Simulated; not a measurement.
A structure of SnSe relaxed with PBEsol (plane waves to 420 eV, PAW, scalar-relativistic); single points at other levels follow on the same geometry (PAW; HSE06 at 420 eV on a 6×6×6 k-mesh; no spin-orbit coupling). Space group Fm-3m (No. 225).

Space group Fm-3m (No. 225); a = 5.951 Å, b = 5.951 Å, c = 5.951 Å, α = 90.00°, β = 90.00°, γ = 90.00°

```tsv
atom	site	symmetry	x	y	z
Se	4b	m-3m	0.5000	0.5000	0.5000
Sn	4a	m-3m	0.0000	0.0000	0.0000
```
(The calculation used a cell of 2 atoms; values per cell refer to that cell.)

```csv
level,gap (eV),kind,conduction minimum
PBEsol,0.15,indirect,"k = (0, 0.0714, -0.4286)"
HSE06,…,–,…
```

**Question.** Some entries are withheld; supply them.

**Answer.** 
- HSE06, gap (eV): 0.06
- HSE06, conduction minimum: k = (0.5, 0.4722, 0.5278)

HSE06 gaps come from a coarse mesh plus a few chosen points, so they may be too large. No spin polarisation in the result.

The run could not lose the symmetry of its start.

The first start was generated by a random draw of sites in a space group. A measured structure of SnSe has the same space group, Fm-3m (No. 225); the sites were not compared with it. Another known form has space group No. 62.
